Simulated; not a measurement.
AgAuO$_{2}$ (space group P2_1/c)

```
CELL_PARAMETERS angstrom
      5.66228     0.00000     0.00000
      0.00000     3.85292     0.00000
     -1.38248     0.00000     5.30081
ATOMIC_POSITIONS crystal
  Ag 0.50000 0.50000 0.00000
  Ag 0.50000 0.00000 0.50000
  Au 0.00000 0.50000 0.50000
  Au 0.00000 0.00000 0.00000
  O  0.19793 0.20613 0.77980
  O  0.80207 0.79387 0.22020
  O  0.80207 0.70613 0.72020
  O  0.19793 0.29387 0.27980
```

Equation-of-state scan: isotropic scaling of the cell above, V₀ being its volume. The atoms relax within the cell's symmetry.

Computed with r2SCAN (plane waves to 500 eV, PAW, scalar-relativistic). k mesh 6×9×6 (Γ-centred), Fermi-Dirac smearing 0.05 eV. The energy includes the smearing's −TS. With the shape held, the modulus is that of even scaling; a crystal free to change shape is softer. AgAuO2 is run without spin polarisation and with no Hubbard U. AgAuO2 was relaxed with its symmetry unable to fall. Spin-orbit coupling is left out, though Au is heavy. This structure of AgAuO2 comes from the Materials Project and wasn't matched to a measured cell, so whether it has been observed is unchecked. ΔE is measured from the relaxed starting cell.

```json
[
 {"V (Å³/atom)": "13.588", "ΔE (meV/atom)": "15.5"},
 {"V (Å³/atom)": "13.733", "ΔE (meV/atom)": "10.5"},
 {"V (Å³/atom)": "13.877", "ΔE (meV/atom)": "6.6"},
 {"V (Å³/atom)": "14.022", "ΔE (meV/atom)": "3.6"},
 {"V (Å³/atom)": "14.166", "ΔE (meV/atom)": "1.6"},
 {"V (Å³/atom)": "14.311", "ΔE (meV/atom)": "0.4"},
 {"V (Å³/atom)": "14.456", "ΔE (meV/atom)": "0.0"},
 {"V (Å³/atom)": "14.600", "ΔE (meV/atom)": "0.4"},
 {"V (Å³/atom)": "14.745", "ΔE (meV/atom)": "1.5"},
 {"V (Å³/atom)": "14.889", "ΔE (meV/atom)": "3.3"},
 {"V (Å³/atom)": "15.034", "ΔE (meV/atom)": "5.7"},
 {"V (Å³/atom)": "15.178", "ΔE (meV/atom)": "8.8"},
 {"V (Å³/atom)": "15.323", "ΔE (meV/atom)": "12.4"}
]
```

Question: What is the fitted pressure derivative B₀′?

Answer: 4.6.

Question: What bulk modulus at fixed cell shape B₀ follows from a third-order Birch-Murnaghan fit?

Answer: 85.2 GPa.

(Under strain, the slope of the energy per volume gives the stress and its curvature an elastic modulus.)
